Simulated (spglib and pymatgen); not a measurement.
Consider the following.

```xyz
8
Lattice="7.0961 0.0000 0.0000 0.0000 3.9151 0.0000 0.0000 0.0000 5.4127" Properties=species:S:1:pos:R:3 pbc="T T T"
Zr     1.2495     0.9788     3.4148
Zr     5.8466     2.9363     1.9979
Zr     2.2986     2.9363     0.7085
Zr     4.7976     0.9788     4.7043
Ge     0.3429     0.9788     0.8238
Ge     6.7532     2.9363     4.5890
Ge     3.2052     2.9363     3.5301
Ge     3.8910     0.9788     1.8826
```

### Question
What is the symmetry of this crystal? Give space group, standard cell and sites.

### Answer
Orthorhombic, point group mmm, Pearson symbol oP8; the primitive cell holds 8 atoms. Sites, in one of the equivalent choices of origin:

Space group Pnma (No. 62); a = 7.096 Å, b = 3.915 Å, c = 5.413 Å, α = β = γ = 90.00°

```tsv
atom	site	symmetry	x	y	z
Zr	4c	.m.	0.1761	0.2500	0.6309
Ge	4c	.m.	0.0483	0.2500	0.1522
```

Coordinates from mp-1025513 of the Materials Project (computed, not measured). (spglib and pymatgen; tolerance 0.01 Å.)
